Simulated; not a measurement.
AgRhO$_{2}$:
```
CELL_PARAMETERS angstrom
      1.55296     0.89660     6.28445
     -1.55296     0.89660     6.28445
      0.00000    -1.79321     6.28445
ATOMIC_POSITIONS crystal
  Ag 0.00000 0.00000 0.00000
  Rh 0.50000 0.50000 0.50000
  O  0.88673 0.88673 0.88673
  O  0.11327 0.11327 0.11327
```

Relaxed with PBE. Special points in fractions of this cell's reciprocal vectors: Γ (0.000, 0.000, 0.000); T (0.500, 0.500, 0.500); H2 (0.820, 0.180, 0.500); H0 (0.500, -0.180, 0.180); L (0.500, 0.000, 0.000); S0 (0.340, -0.340, 0.000); S2 (0.660, 0.000, 0.340); F (0.500, 0.000, 0.500).

### Question
List the band energies nearest the valence-band maximum at these points for PBE in a plane-wave PAW code.

### Answer
In eV from the valence-band maximum; about four levels below and three above (degenerate sets whole), none deeper than 8.9 eV; points with the same levels are listed once.

```
k                           below           above
--  -----------------------------  --------------
Γ   -2.80 -2.80 -1.57 -1.57 -0.94  1.26 2.93 2.93
T   -2.11 -2.11 -1.59 -1.59 -0.01  1.97 2.79 2.79
H2        -2.01 -1.30 -0.35 -0.02  2.09 2.11 4.83
L         -1.45 -1.24 -0.74 -0.45  2.01 2.63 2.68
S0        -2.01 -1.31 -0.32 -0.03  2.08 2.11 5.10
F         -2.24 -0.94 -0.74 -0.32  1.95 2.50 2.82
```

Space group R-3m. The first step of the workflow began from a Materials Project structure, measured or hypothetical; the Crystallography Open Database copy checked does not list it. Whether it is the stable phase at ambient conditions was not checked. The cell was relaxed with PBE under the symmetry of its start; its stability against distortions is not shown here. The run is not spin-polarised. Scalar-relativistic: spin–orbit coupling is off unless named, which matters more the heavier the elements.

Potentials: the later of the program's two PAW sets.
